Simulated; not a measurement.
Problem. OsO$_{2}$ (rutile, P4_2/mnm) is relaxed with PBE (plane waves, PAW). What lattice parameters of the conventional cell result?

Solution. a = 4.508 Å, c = 3.206 Å.

Problem. Give the free coordinates with the occupied sites.

Solution. In one choice of origin and axes:

| atom | site | symmetry | x | y | z |
|---|---|---|---|---|---|
| Os | 2a | m.mm | 0.0000 | 0.0000 | 0.0000 |
| O | 4f | m.2m | 0.3081 | 0.3081 | 0.0000 |

Problem. Is it a metal or does it have a gap at this level?

Solution. No gap at this level.

The workflow started from an entry of the Crystallography Open Database (COD). Whether it is the stable phase at ambient conditions was not checked. Symmetry was held in the PBE relaxation; its stability against distortions is not shown here. The run is not spin-polarised. Scalar-relativistic: spin–orbit coupling is off unless named, which matters more the heavier the elements.

Potentials: the later of the program's two PAW sets.
